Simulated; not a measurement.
ZnGeP2 (chalcopyrite)

```yaml
crystal:
  lattice:
    - [-2.74995, 2.74995, 5.42220]
    - [2.74995, -2.74995, 5.42220]
    - [2.74995, 2.74995, -5.42220]
  atoms:
    - { symbol: Zn, position: [0.75000, 0.25000, 0.50000] }
    - { symbol: Zn, position: [0.00000, 0.00000, 0.00000] }
    - { symbol: Ge, position: [0.25000, 0.75000, 0.50000] }
    - { symbol: Ge, position: [0.50000, 0.50000, 0.00000] }
    - { symbol: P, position: [0.12838, 0.12500, 0.50338] }
    - { symbol: P, position: [0.62162, 0.62500, 0.49662] }
    - { symbol: P, position: [0.37500, 0.87162, 0.99662] }
    - { symbol: P, position: [0.87500, 0.37838, 0.00338] }
```

This relaxed cell (volume V₀) is scaled evenly in all directions, its shape held. The atoms relax within the cell's symmetry.

Level of theory: PBE (plane waves to 420 eV, PAW, scalar-relativistic). k mesh 9×9×9 (Γ-centred), Fermi-Dirac smearing 0.05 eV. The energy includes the smearing's −TS. Stress and pressure are positive under compression. With the shape held, the modulus is that of even scaling; a crystal free to change shape is softer. Relaxed ZnGeP2 has the space group of a phase filed in the COD or a table of measured cells, and wasn't matched to it further. ZnGeP2 was relaxed with its symmetry unable to fall. The zero of ΔE is the relaxed starting cell.

```tsv
V (Å³/atom)	ΔE (meV/atom)
19.272	19.2
19.477	13.1
19.682	8.2
19.887	4.5
20.092	2.0
20.297	0.5
20.502	0.0
20.707	0.5
20.912	1.8
21.117	4.0
21.322	7.1
21.527	10.8
21.732	withheld
```

Fit a third-order Birch-Murnaghan form (E₀, V₀, B₀, B₀′ free) to the given rows and predict ΔE at V = 21.732.

Least squares on the 12 given rows: ΔE = E₀ + (9V₀B₀/16)·y²·[2 + (B₀′ − 4)y], y = (V₀/V)^(2/3) − 1, with V₀ = 20.502 Å³/atom, B₀ = 74.16 GPa (160.2 GPa = 1 eV/Å³; the term in eV is multiplied by 1000), B₀′ = 4.65, E₀ = 0.00 meV/atom; root-mean-square residual 0.03 meV/atom. At 21.732 the fit gives 15.3 meV/atom; the calculation gives 15.3 meV/atom, the same to the digits shown. For the pressure the fit gives -3.77 GPa against the computed -3.78 GPa.

(Under strain, the slope of the energy per volume gives the stress and its curvature an elastic modulus.)
